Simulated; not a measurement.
InPd:
```cif
data_InPd
_chemical_formula_sum 'In1 Pd1'
_space_group_name_H-M_alt 'Pm-3m'
_space_group_IT_number 221
_space_group_name_Hall '-P 4 2 3'
_cell_length_a 3.24694
_cell_length_b 3.24694
_cell_length_c 3.24694
_cell_angle_alpha 90.000
_cell_angle_beta 90.000
_cell_angle_gamma 90.000
loop_
_atom_site_label
_atom_site_type_symbol
_atom_site_symmetry_multiplicity
_atom_site_Wyckoff_symbol
_atom_site_fract_x
_atom_site_fract_y
_atom_site_fract_z
_atom_site_occupancy
In1 In 1 b 0.50000 0.50000 0.50000 1
Pd1 Pd 1 a 0.00000 0.00000 0.00000 1
```

Relaxed with PBEsol.

Task: Decompose the optical modes at the zone centre into irreducible representations, and say which are infrared and Raman allowed.

Result: Point group m-3m: Γ_opt = T1u. Infrared: T1u. Raman: none.

Task: Assign frequencies (DFPT, PBEsol (plane waves, PAW)).

Result: T1u 145 cm⁻¹.

The cell was relaxed with PBEsol under the symmetry of its start. The run is not spin-polarised. As this level gives no gap, phonon frequencies hold no LO–TO term and depend on the k-mesh and smearing (Fermi–Dirac, 0.1 eV here).

Potentials: the earlier of the program's two PAW sets. The files were generated under PBE; for other functionals the program regenerates the frozen cores, and for LDA and PBEsol the local potential too.
